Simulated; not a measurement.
Values for one crystal, relaxed and computed with DFT-PBE with PAW potentials; other levels are named.

```yaml
volume_per_atom: 10.98 Å³
band_gap: 2.40 eV (smallest direct gap 2.40 eV)
hole_effective_mass: 1.4, 1.4, 1.7 mₑ (principal values)
electron_effective_mass: 0.72, 4.8, 4.8 mₑ (principal values)
valence_band_maximum: at Γ
Pressure derivative B′: 6.8
Formation energy from the elements (no fitted shifts): -3.01 eV/atom
```

Question: Which compound is it?
A) TiO2, Pbca (Ti on 8c, O on 8c, O on 8c)
B) CaO, rock salt
C) ZnInGaO4, R3m (Pearson symbol hR7)
D) ScOF, P2_1 (Pearson symbol mP12)

Answer: A, TiO2, Pbca (Ti on 8c, O on 8c, O on 8c)

The cell was relaxed with PBE under the symmetry of its start. The run is not spin-polarised. The references are the lowest solids computed at this level, not always the standard phases (solids in place of the gases).

Potentials: the earlier of the program's two PAW sets.
